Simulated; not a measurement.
An input:

Input:
```yaml
crystal:
  lattice:
    - [1.853122309, -7.4008076227, 0.0]
    - [1.853122309, 7.4008076227, 0.0]
    - [0.0, 0.0, 3.676832855]
  atoms:
    - { symbol: Zr, position: [0.8945844495, 0.1054155505, 0.25] }
    - { symbol: Zr, position: [0.1054155505, 0.8945844495, 0.75] }
    - { symbol: Si, position: [0.4469106711, 0.5530893289, 0.75] }
    - { symbol: Si, position: [0.5530893289, 0.4469106711, 0.25] }
    - { symbol: Si, position: [0.2502646136, 0.7497353864, 0.25] }
    - { symbol: Si, position: [0.7497353864, 0.2502646136, 0.75] }
kpoints:
  mp_grid: { grid: [11, 11, 11] }
  band_path:
    path:
      - [[0.0, 0.0, 0.0], [-0.5, 0.5, 0.0], [-0.2656743647, 0.7343256353, 0.0]]  # Γ-Y-C_0
      - [[0.2656743647, 0.2656743647, 0.0], [0.0, 0.0, 0.0], [0.0, 0.0, 0.5], [0.2656743647, 0.2656743647, 0.5]]  # Σ_0-Γ-Z-A_0
      - [[-0.2656743647, 0.7343256353, 0.5], [-0.5, 0.5, 0.5], [-0.5, 0.5, 0.0]]  # E_0-T-Y
      - [[0.0, 0.0, 0.0], [0.0, 0.5, 0.0], [0.0, 0.5, 0.5], [0.0, 0.0, 0.5], [-0.5, 0.5, 0.5]]  # Γ-S-R-Z-T
    npoints: 10
basis: { xc_grid: 2 }
hamiltonian:
  xc: pbe
  pseudopotentials: { paw: { folder: ./paw }, kind: paw }
scf:
  n_extra_bands: 12
  convergence: { dr2_threshold: 0.0000000001 }
  occupations: { method: gaussian, width: 0.05 }
checkpoint: { write: metal.run }
output:
  forces: true
  stress: true
  eigenvalues: true
  cutoff_correction: 700 eV
  dos:
    e_range: [-15.0, 12.0]
    de: 0.05
    nscf_kmesh: { grid: [17, 17, 17] }
    projected: { site_lists: { cell: [Si, Zr] } }
```

How many symmetry operations and irreducible k-points will the run report?

8 operations, 216 of 1331 k-points.

With a cutoff of 420 eV, how many plane waves at Γ?

1979.

It took very roughly 2.2 core-minutes on shared server cores.

Space group Cmcm. Symmetry was held in the PBE relaxation. No spin polarisation was allowed.

Potentials: the earlier of the program's two PAW sets.

The program is a plane-wave DFT code.
